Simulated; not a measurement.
# Y₅F and its competing phases

All numbers below come from DFT PBE, scalar-relativistic, plane waves, PAW. All cells share a 420 eV cutoff and Γ-centred k meshes spaced about 0.3 Å⁻¹ or finer (0.25 for metals, 2π included). No spin polarisation.

Formation energies are uncorrected and refer to the elements' standard structures at the same level (F₂ as a molecule).

All energies are static (0 K, no zero-point motion).

The competitors are the elements and 2 reference phases of this chemical system (from databases or known types: YF, YF3), relaxed at the same level; other known phases may be missing.

The candidate was reached from: a relaxed cell, shaken at random and relaxed again.

Space group P-1 (No. 2). a = 3.667 Å, b = 6.111 Å, c = 30.509 Å, α = 91.19°, β = 90.12°, γ = 90.11°
```
atom  site  symmetry       x       y       z
   Y    2i         1  0.2457  0.5607  0.7606
   Y    2i         1  0.7462  0.0518  0.7670
   Y    2i         1  0.2484  0.2272  0.8573
   Y    2i         1  0.7483  0.7228  0.8572
   Y    2i         1  0.2457  0.1847  0.6768
   Y    2i         1  0.7438  0.6826  0.6547
   Y    2i         1  0.7506  0.4242  0.0476
   Y    2i         1  0.2505  0.9252  0.0479
   Y    2i         1  0.2400  0.6441  0.5535
   Y    2i         1  0.7457  0.1171  0.5811
   F    2i         1  0.2450  0.6226  0.4768
   F    2i         1  0.7537  0.9937  0.4618
```

The lowest competing mixture at this composition:

```
phase    space group   source  share of atoms  ΔE_f (eV/atom)
    Y              -  element          0.7778           0.000
  YF3  Pnma (No. 62)      COD          0.2222          -4.114
```

Question: What are the hull's energy here, the candidate's formation energy and its margin?

Answer: The hull lies at -0.914 eV/atom, the weighted sum of the last column. The candidate has -0.832 eV/atom, which is 82 meV/atom above it. The candidate matches no cell in the subsets of the Crystallography Open Database and the Materials Project at hand. It is metastable at best. Phonons aren't part of this comparison.
